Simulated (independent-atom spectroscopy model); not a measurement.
# HfAlNi: neutron scattering length density

Material: HfAlNi, density 9.524 g/cm³ (from a DFT-relaxed cell). Computed from tabulated neutron scattering lengths and cross sections; absorption goes as the wavelength, and magnetic scattering is left out. The compound holds a resonant absorber, so the scattering length and the 1/v rule are uncertain.

Wavelength 6 Å.

```
Scattering length density                                : 4.67 × 10⁻⁶ Å⁻²
Absorption coefficient                                   : 7.88 cm⁻¹
Incoherent coefficient                                   : 0.170 cm⁻¹
N × coherent cross section (no crystal structure)        : 0.486 cm⁻¹
1/e length, absorption and incoherent                    : 1.24 mm
X-ray scattering length density at Cu Kα (rₑNΣf₁, Henke) : 63.7 × 10⁻⁶ Å⁻²
```
